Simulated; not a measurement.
Input:

Input:
```yaml
crystal:
  lattice:
    - [3.8080595681, 0.0, 0.0]
    - [0.0, 3.8080595681, 0.0]
    - [0.0, 0.0, 6.9018351598]
  atoms:
    - { symbol: Ca, position: [0.0, 0.5, 0.8084500842] }
    - { symbol: Ca, position: [0.5, 0.0, 0.1915499158] }
    - { symbol: H, position: [0.5, 0.5, 0.0] }
    - { symbol: H, position: [0.0, 0.0, 0.0] }
    - { symbol: Cl, position: [0.5, 0.0, 0.6529452014] }
    - { symbol: Cl, position: [0.0, 0.5, 0.3470547986] }
kpoints:
  mp_grid: { grid: [7, 7, 4] }
hamiltonian:
  xc: r2scan
  pseudopotentials: { kind: paw }
scf:
  occupations: { method: gaussian, width: 0.01 }
relax:
  f_tol: 0.01
  max_steps: 60
  cell: { stress_tol: 0.015 }
output: { eigenvalues: true }
```

Output (shortened):

```
Pseudopotential: Ca, paw, valence charge 10
Pseudopotential: H, paw, valence charge 1
Pseudopotential: Cl, paw, valence charge 7
Functional definition: r2SCAN
Crystal: 6 atoms, lattice volume = 100.086 Å³
Basis set: ecut = 500 eV, 2521 PW (Γ), exchange–correlation on 120×120×216 points (64 copies of the dense FFT grid, shifted against one another)
Bands: 24, of which v1, the nominal top of the filled ones, is band 18 counted from 1 (17 counted from 0)
Symmetry: 16 space group operations
Space group: P4/nmm (ITA 129), of the structure as read, at distance tolerance 4.6e-5 Å
k-points: 30 of 196
SCF 1 converged in 7 iterations: F = -5852.760950 eV  dr2 = 5.97e-9
relax step   1: F+E_penalty+E_count = -5852.76095029 eV  Δ(F+E_penalty+E_count) = +0.000e0 eV  max|allowed force component| = 3.641e-3 eV/Å  Δτ_max = 0.0000 Å  P = +0.009 GPa  Ω = 100.086 Å³  (7 SCF iters, dr2 threshold 1.00e-7 eV, accepted)
Crystal: 6 atoms, lattice volume = 100.141 Å³
SCF 2 converged in 5 iterations: F = -5852.760943 eV  dr2 = 4.66e-10
relax step   2: F+E_penalty+E_count = -5852.76094319 eV  Δ(F+E_penalty+E_count) = +7.100e-6 eV  max|allowed force component| = 8.815e-3 eV/Å  Δτ_max = 0.0012 Å  P = -0.012 GPa  Ω = 100.141 Å³  energy of the carried Pulay correction = -9.519e-6 eV  (5 SCF …
Crystal: 6 atoms, lattice volume = 100.131 Å³
SCF 3 converged in 5 iterations: F = -5852.760957 eV  dr2 = 1.29e-10
relax step   3: F+E_penalty+E_count = -5852.76095705 eV  Δ(F+E_penalty+E_count) = -1.386e-5 eV  max|allowed force component| = 2.683e-3 eV/Å  Δτ_max = 0.0009 Å  P = -0.005 GPa  Ω = 100.131 Å³  energy of the carried Pulay correction = -7.790e-6 eV  (5 SCF …
Crystal: 6 atoms, lattice volume = 100.136 Å³
SCF 4 converged in 7 iterations: F = -5852.760964 eV  dr2 = 5.47e-13
relax step   4: F+E_penalty+E_count = -5852.76096365 eV  Δ(F+E_penalty+E_count) = -6.604e-6 eV  max|allowed force component| = 1.128e-3 eV/Å  Δτ_max = 0.0007 Å  P = +0.000 GPa  Ω = 100.136 Å³  energy of the carried Pulay correction = -8.404e-6 eV  (7 SCF iters, accepted)
Crystal: 6 atoms, lattice volume = 100.153 Å³
SCF 5 converged in 7 iterations: F = -5852.760965 eV  dr2 = 3.29e-12
relax step   5: F+E_penalty+E_count = -5852.76096453 eV  Δ(F+E_penalty+E_count) = -8.790e-7 eV  max|allowed force component| = 1.048e-3 eV/Å  Δτ_max = 0.0006 Å  P = +0.001 GPa  Ω = 100.153 Å³  energy of the carried Pulay correction = -1.120e-5 eV  (7 SCF iters, accepted)
Crystal: 6 atoms, lattice volume = 100.153 Å³
SCF 6 converged in 4 iterations: F = -5852.760975 eV  dr2 = 4.80e-12
relax step   6: F+E_penalty+E_count = -5852.76097489 eV  Δ(F+E_penalty+E_count) = -1.036e-5 eV  max|allowed force component| = 1.048e-3 eV/Å  Δτ_max = 0.0000 Å  P = +0.001 GPa  Ω = 100.153 Å³  stress off target by 4.41e-3 GPa  SCF on the basis re-selected at …
SCF converged after 4 iterations
Stability not checked: this state was not tested for a lower state beside it, because too few of the mixer's solves of this state at the end of the SCF gave a …
Free energy (F): -5852.760975 eV
Harris-Foulkes:  -5852.760975 eV  (|F-HF|=1.46e-11)
Internal energy: -5852.760975 eV  (E = F + TS)
E sigma→0 (E₀):  -5852.760975 eV
Fermi energy:    6.935203 eV
--- Per-component energies (eV) ---
  E_band       = -331.648851
  E_kinetic    = 907.371344
  E_local      = -1821.084539  (includes V_loc(G=0)·N_el)
  E_nonlocal   = 185.192776
  E_hartree    = 579.422293
  E_xc         = -502.933843
  E_vxc        = -685.829657  (∫ρ·V_xc dr)
  E_paw        = -3061.541689  (= ΣΔE_a)
  E_vpaw       = -114.290851  (= ΣTr[D̂ρ^β])
  E_aug_tail   = -0.000819  (compensation charges beyond the density's cutoff)
  E_vtau       = 38.148297  (kinetic-family band-sum trace: ∫τ·v_τ [+ j·A + Jᵃ·Aᵃ] dr)
  E_ewald      = -2138.472355
  E_core_change = -0.714144  (= ΣΔE_core)
  E_smearing   =  0.000000  (= −TS)
  E_closure    = 0.000000  (closes the sum)
  Σ components = -5852.760975   (vs F -5852.760975, Δ=0.00e0)
--- Forces (eV/Å), atoms counted from 1 ---
  atom   1  Ca     0.00000000     0.00000000    -0.00104775
  atom   2  Ca     0.00000000     0.00000000     0.00104775
  atom   3  H      0.00000000     0.00000000     0.00000000
  atom   4  H      0.00000000     0.00000000     0.00000000
  atom   5  Cl     0.00000000     0.00000000     0.00052596
  atom   6  Cl     0.00000000     0.00000000    -0.00052596
  max |Σ_I F_I| component: 0.00e0 eV/Å
--- Stress (GPa, compression-positive) ---
       -0.000914       0.000000       0.000000
        0.000000      -0.000914       0.000000
        0.000000       0.000000       0.004410
  P = ⅓ Tr σ = 0.0009 GPa (0.009 kbar)
--- Band table (eV; the first three rows and the last of 30) ---
  k-point 0: bands = ["-35.6774", "-35.6611", "-15.9066", "-15.7754", "-15.7724", "-15.7724", "-15.7321", "-15.7321", "-10.3656", "-9.7536", "0.5899", "2.3005", "2.3005", "2.6596", "3.1457", "3.1457", "3.2381", "4.7870", "9.4204", "10.1517", "10.7260", …
  k-point 1: bands = ["-35.6772", "-35.6612", "-15.8969", "-15.7868", "-15.7718", "-15.7718", "-15.7328", "-15.7328", "-10.3485", "-9.7654", "0.7081", "1.9512", "2.2950", "2.2950", "3.1508", "3.1508", "3.9235", "4.7984", "9.2212", "10.2437", "10.7451", …
  k-point 2: bands = ["-35.6770", "-35.6614", "-15.8848", "-15.8007", "-15.7711", "-15.7711", "-15.7335", "-15.7335", "-10.3305", "-9.7781", "0.9495", "1.4074", "2.2896", "2.2896", "3.1558", "3.1558", "4.3303", "4.8099", "9.0605", "10.2010", "10.7646", …
  k-point 29: bands = ["-35.6555", "-35.6547", "-15.8956", "-15.8903", "-15.8304", "-15.8152", "-15.7986", "-15.7882", "-9.8314", "-9.8014", "0.9996", "1.0465", "1.8939", "2.2432", "2.2569", "2.4627", "3.8894", "3.9639", "10.6439", "10.7649", "11.8551", …
--- Relaxed structure (5 steps of the walk, 5 accepted, 1 SCFs on fresh bases) ---
  F+E_penalty+E_count = -5852.76097489 eV   max|allowed force component| = 1.048e-3 eV/Å   (the final SCF, on the basis selected at the relaxed cell)
  cell:  # Å, volume = 100.1528 Å³
    - [3.8062288874903234, 0.0, 0.0]
    - [0.0, 3.8062288874903234, 0.0]
    - [0.0, 0.0, 6.913108002898375]
  atoms:
    - { symbol: Ca, position: [0.0, 0.5, 0.8086451232666559] }
    - { symbol: Ca, position: [0.5, 0.0, 0.19135487673334403] }
    - { symbol: H, position: [0.5, 0.5, 0.0] }
    - { symbol: H, position: [0.0, 0.0, 0.0] }
    - { symbol: Cl, position: [0.5, 0.0, 0.6532231612261851] }
    - { symbol: Cl, position: [0.0, 0.5, 0.3467768387738154] }
```

Cost: around 60 core-seconds (rough) on shared cores.

The first step of the workflow began from a Materials Project structure, measured or hypothetical; the Crystallography Open Database files this formula in space group No. 129, but the cells were not matched. Its standing as an ambient phase is unchecked. The cell was relaxed with r²SCAN under the symmetry of its start; its stability against distortions is not shown here.

Potentials: the later of the program's two PAW sets.

The program is a plane-wave DFT code.
